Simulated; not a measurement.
**Formation energy of Ac3Hg (antiAuCu3 structure)**

The computed numbers are results of PBEsol, scalar-relativistic (no spin polarisation) in a plane-wave PAW code at 600 eV, 6×6×6 k-mesh, Gaussian smearing of 0.05 eV. The datasets are the program's generated set soft_2.

The start was a prototype's sites filled with these elements, not a measured cell.

The structure is cubic, space group Pm-3m (No. 221). Conventional cell: a = 5.207 Å, b = 5.207 Å, c = 5.207 Å, α = 90.00°, β = 90.00°, γ = 90.00°. Ac (site symmetry 4/mmm) is surrounded by 8 Ac at 3.68 Å and 4 Hg at 3.68 Å. Around Hg (site symmetry m-3m) lie 12 Ac at 3.68 Å. (Shells end 15 % past the nearest neighbour.)

The elements were computed in their standard states with the same datasets, cutoff and functional (metals past bismuth relaxed, though not below 94.5 % of their measured volumes, the rest of the way estimated from pressure and bulk modulus). Absolute energies hang on the potentials; compare differences alone.

Energy of the relaxed cell (4 atoms, smearing extrapolated to zero): -61243.673 eV. Elements, in eV/atom: Ac -15858.377, Hg -13668.017.

What is the formation energy?

[-61243.673 − (3 × -15858.377 + 1 × -13668.017)] / 4 = -0.13 eV/atom, or -13 kJ per mole of atoms.

The value is for 0 K, without zero-point energy. A negative value shows stability against the elements alone, not against other compounds or structures.

The calculation's cell holds 83 valence electrons, an odd number. Without magnetic order each band takes two, so one stays part-filled and the crystal must be a metal.

No spin–orbit coupling, a notable omission for heavy elements.

Run times: 5 of the runs behind this (PBEsol single point; inputs of 4 atoms) took 13 to 43 s of wall time each (median 14 s), on 4 threads (processor not recorded). The program was a development build.
